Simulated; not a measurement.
Computed properties of CsCl

CsCl:
```cif
data_Cl4Cs4
_chemical_formula_sum 'Cs4 Cl4'
_space_group_name_H-M_alt 'Fm-3m'
_space_group_IT_number 225
_space_group_name_Hall '-F 4 2 3'
_cell_length_a 6.89808
_cell_length_b 6.89808
_cell_length_c 6.89808
_cell_angle_alpha 90.000
_cell_angle_beta 90.000
_cell_angle_gamma 90.000
loop_
_atom_site_label
_atom_site_type_symbol
_atom_site_symmetry_multiplicity
_atom_site_Wyckoff_symbol
_atom_site_fract_x
_atom_site_fract_y
_atom_site_fract_z
_atom_site_occupancy
Cs1 Cs 4 a 0.00000 0.00000 0.00000 1
Cl1 Cl 4 b 0.50000 0.50000 0.50000 1
```
(The calculation used a cell of 2 atoms; values per cell refer to that cell.)

Space group Fm-3m (No. 225), rock salt; conventional cell a = 6.8981 Å, b = 6.8981 Å, c = 6.8981 Å, α = 90.00°, β = 90.00°, γ = 90.00°.

Method: PBEsol (plane waves, PAW). Structure relaxed to zero pressure with the same functional. Other levels are named where they apply.

Cell and energy:

| Item | Value |
|---|---|
| Volume per atom | 41.03 Å³ |
| Density | 3.41 g/cm³ |
| Formation energy from the elements (no fitted shifts) | -1.97 eV/atom |

Electronic structure:

| Property | Result |
|---|---|
| Band gap | 4.89 eV (indirect) |
| Valence-band maximum | at X |
| Conduction-band minimum | at Γ |
| Smallest direct gap on the standard path | 4.94 eV |
| Electron effective mass | 0.40 mₑ (isotropic) |
| Electron effective mass with spin–orbit coupling | 0.40 mₑ (isotropic) |
| Hole effective mass | 0.69, 13, 13 mₑ (principal values) |
| Hole effective mass with spin–orbit coupling | 1.2, 1.2, 8.9 mₑ (principal values) |
| HSE06 gap on the PBEsol cell | 6.28 eV |
| Gap with spin–orbit coupling | 4.82 eV |

Mechanics:

| Quantity | Result |
|---|---|
| Bulk modulus (Birch–Murnaghan fit) | 14.7 GPa |
| Pressure derivative B′ | 5.3 |

The workflow started from a Materials Project entry (that database holds measured and hypothetical structures alike); the Crystallography Open Database files this formula in space group No. 225, but the cells were not matched. It is not the phase usual at ambient conditions (space group No. 221). The PBEsol relaxation kept the symmetry of its start; its stability against distortions is not shown here. The references are the lowest solids computed at this level, not always the standard phases (solids in place of the gases). Scalar-relativistic: spin–orbit coupling is off unless named, which matters more the heavier the elements.

Potentials: the earlier of the program's two PAW sets. The files were generated under PBE; for other functionals the program regenerates the frozen cores, and for LDA and PBEsol the local potential too.
